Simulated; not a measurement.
# Data sheet: Se (DFT)

Se:
```
Se
1.0
    1.97438     1.13991     1.56813
   -1.97438     1.13991     1.56813
    0.00000    -2.27982     1.56813
Se
1
Direct
  0.50000   0.50000   0.50000
```

Space group R-3m (No. 166); conventional cell a = b = 3.9488 Å, c = 4.7044 Å, α = β = 90.00°, γ = 120.00°.

Method: the unnamed program at the LDA level (PAW). Geometry: relaxed at this level of theory. Other levels are named where they apply.

### Cell and energy

```yaml
volume_per_atom: 21.18 Å³
density: 6.19 g/cm³
```

### Electronic structure

```yaml
electronic_character: metallic (no gap)
Density of states at the Fermi level: 0.49 states/eV per atom (mean over ±0.08 eV)
```

### Mechanics

```yaml
Bulk modulus (Birch–Murnaghan fit): 83.9 GPa
Pressure derivative B′: 3.8
Elastic constants (relaxed ions, GPa): C11 = 116, C12 = 66.7, C13 = 80.5, C14 = 23.4, C33 = 90.2, C44 = 40.4
mechanical_stability: stable (all eigenvalues of C positive)
hill_bulk_and_shear_moduli: 86.0 and 19.4 GPa
Young's modulus: 54.2 GPa
Poisson's ratio: 0.40
debye_temperature_from_the_elastic_constants: 216 K
```

The start of the workflow was typed in or built on a structure type; the Crystallography Open Database copy checked does not list it. It is not the phase usual at ambient conditions (space group No. 152). The cell lies within 0.15 Å of simple cubic (space group Pm-3m), slightly compressed along the threefold axis: this is the β-Po structure type. Symmetry was held in the LDA relaxation; whether a distortion lowers the energy is not shown. The volume moved by -22 % from the start of the relaxation. As this level gives no gap, shear constants depend on the k-mesh and smearing (Fermi–Dirac, 0.1 eV here). On the denser mesh and wider smearing of the elastic run this cell carries a stress of 0.4 GPa. Spin–orbit coupling is left out wherever it is not named.

Potentials: the earlier of the program's two PAW sets. The files were generated under PBE; for other functionals the program regenerates the frozen cores, and for LDA and PBEsol the local potential too.
